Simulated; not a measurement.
MgSe (rock salt)

```
CELL_PARAMETERS angstrom
      0.00000     2.75420     2.75420
      2.75420     0.00000     2.75420
      2.75420     2.75420     0.00000
ATOMIC_POSITIONS crystal
  Se 0.00000 0.00000 0.00000
  Mg 0.50000 0.50000 0.50000
```

Calculation: PBE (plane waves to 420 eV, PAW, scalar-relativistic). Harmonic phonons by density-functional perturbation theory on a 8×8×8 k mesh, in cm⁻¹; i marks imaginary ones, q is in fractions of the reciprocal vectors of the cell shown, and the three acoustic modes at Γ are left out. The non-analytic (LO-TO) term is not included, so polar modes at Γ have their transverse values. MgSe was relaxed with its symmetry unable to fall.

Problem. Does any mode at Γ, L = (0.5, 0.0, 0.0), X = (0.5, 0.5, 0.0) come out imaginary?

Solution. No imaginary mode at these points (lowest 78 cm⁻¹ at X = (0.5, 0.5, 0.0)); other wave vectors were not tested.

Problem. Predict the phonon wavenumbers at Γ, L = (0.5, 0.0, 0.0), X = (0.5, 0.5, 0.0).

Solution. 
| q | wavenumbers (cm⁻¹) |
|---|---|
| Γ | 172 (×3) |
| L = (0.5, 0.0, 0.0) | 93 (×2), 168, 177 (×2), 320 |
| X = (0.5, 0.5, 0.0) | 78 (×2), 116, 186 (×2), 206 |
